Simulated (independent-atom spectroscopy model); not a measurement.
Simulated ion backscattering from a thin film (Rutherford cross sections with L'Ecuyer screening, mean atomic weights, no energy loss or resonances); ideal resolution, and atoms about as light as the ion give no peak. Conditions: 0.3 MeV ¹H ions, scattering angle 150°.

Task: Which composition gives this spectrum?

| energy (keV) | relative intensity |
| --- | --- |
| 257.0 | 3.1 |
| 281.5 | 10.4 |
| 292.3 | 100.0 |

In this model the signal per atom, relative to the largest, is 0.0413 for the peak at 257.0, 0.208 for the peak at 281.5, 1.00 for the peak at 292.3.

A. Nd₄Mg₃Co₂
B. Nd₂Mg₃Co
C. Nd₂Mg₂Co
D. Nd₄MgCo

Result: A. Assignments: 257.0 Mg, 281.5 Co, 292.3 Nd. Intensity over signal per atom gives Mg 3.1/0.0413 ≈ 75, Co 10.4/0.208 ≈ 50, Nd 100.0/1.00 ≈ 100, in the ratio 3 : 2 : 4.
